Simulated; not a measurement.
Starting cell, VN (rock salt):

```xyz
2
Lattice="0.0000 2.0514 2.0514 2.0514 0.0000 2.0514 2.0514 2.0514 0.0000" Properties=species:S:1:pos:R:3 pbc="T T T"
N      0.0000     0.0000     0.0000
V      2.0514     2.0514     2.0514
```

In this cell atom 2 (V, nearest neighbour N at 2.051 Å; its periodic images, 2.9 Å or more away, move with it) is moved by s towards the nearest neighbour, unit vector (-1.000, 0.000, 0.000); all other atoms and the cell stay fixed.

Level of theory: r2SCAN (plane waves to 500 eV, PAW, scalar-relativistic). k mesh 16×16×16 (Γ-centred), Fermi-Dirac smearing 0.05 eV. Energies are smeared free energies. Left out: 2 of 11 points, with atoms too close for the PAW data. With partly filled bands, energies and forces of such displacements shift with the k mesh and the smearing. On this mesh the relaxed cell isn't quite at rest: it carries a pressure of -0.7 GPa (compression positive) at the zero of the scan. Relaxed VN ends ferromagnetic. VN was relaxed with its symmetry unable to fall. The magnetic order is the one the run started from; other orders were not tried. ΔE is measured from the undisplaced structure. The last digit holds for this mesh only.

```
s (Å)   ΔE (meV/cell)
------  -------------
-0.328          471.4
-0.246          230.6
-0.164       withheld
-0.082           20.1
0.000             0.0
0.082            20.1
0.164        withheld
0.246           230.6
0.328           471.4
```

Q: Fit an even polynomial form (powers 2, 4, 6) to the given rows and predict ΔE at s = -0.164.

A: Least squares on the 7 given rows: ΔE = (2874)·s² + (17360)·s⁴ + (-31070)·s⁶, in meV/cell with s in Å; root-mean-square residual 0.02 meV/cell. At -0.164 the fit gives 89.3 meV/cell; the calculation gives 90.4 meV/cell, so the interpolation is off by -1.1 (-1.2 %). The quadratic term alone would give 77.3 meV/cell.

(For displaced atoms, the force is minus the slope of the energy, and its curvature is a force constant, which sets phonon frequencies.)
